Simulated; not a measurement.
FeS$_{2}$:
```
CELL_PARAMETERS angstrom
      5.40284     0.00000     0.00000
      0.00000     5.40284     0.00000
      0.00000     0.00000     5.40284
ATOMIC_POSITIONS crystal
  Fe 0.00000 0.00000 0.00000
  Fe 0.50000 0.50000 0.00000
  Fe 0.00000 0.50000 0.50000
  Fe 0.50000 0.00000 0.50000
  S  0.38500 0.38500 0.38500
  S  0.88500 0.11500 0.61500
  S  0.61500 0.88500 0.11500
  S  0.11500 0.61500 0.88500
  S  0.61500 0.61500 0.61500
  S  0.11500 0.88500 0.38500
  S  0.38500 0.11500 0.88500
  S  0.88500 0.38500 0.11500
```

Relaxed with r²SCAN. Plane-wave PAW r²SCAN gives a gap of 0.91 eV.

Q: What gap does HSE06 give on the same cell (PAW)?

A: 2.23 eV, 1.32 eV more. The hybrid was solved on a coarser mesh and at special points; its gap is the smallest among all of these.

```json
[
 {"k": "Γ", "v1 r²SCAN": "-0.07", "c1 r²SCAN": "0.91", "v1 HSE06": "0.00", "c1 HSE06": "2.23"},
 {"k": "R", "v1 r²SCAN": "-0.35", "c1 r²SCAN": "2.03", "v1 HSE06": "(withheld)", "c1 HSE06": "(withheld)"},
 {"k": "M", "v1 r²SCAN": "-0.11", "c1 r²SCAN": "2.29", "v1 HSE06": "(withheld)", "c1 HSE06": "(withheld)"},
 {"k": "X", "v1 r²SCAN": "-0.01", "c1 r²SCAN": "2.08", "v1 HSE06": "(withheld)", "c1 HSE06": "(withheld)"}
]
```

Q: Top valence (v1) and lowest conduction level (c1) in eV from each method's valence maximum (which need not be a listed point): supply the withheld HSE06 values.

A: 
- R, v1 HSE06: -0.60
- R, c1 HSE06: 3.85
- M, v1 HSE06: -0.09
- M, c1 HSE06: 3.74
- X, v1 HSE06: -0.10
- X, c1 HSE06: 3.51

Cost on shared cores: the r²SCAN run (SCF on a 5×5×5 mesh, then bands and DOS) around 100 core-seconds (rough), the HSE06 run (SCF on 3×3×3, then a few points) very roughly 2.1 core-minutes; the tasks are unlike.

Space group Pa-3. The cell was relaxed with r²SCAN under the symmetry of its start. The workflow began spin-polarised and lost its moments.

Potentials: the later of the program's two PAW sets.
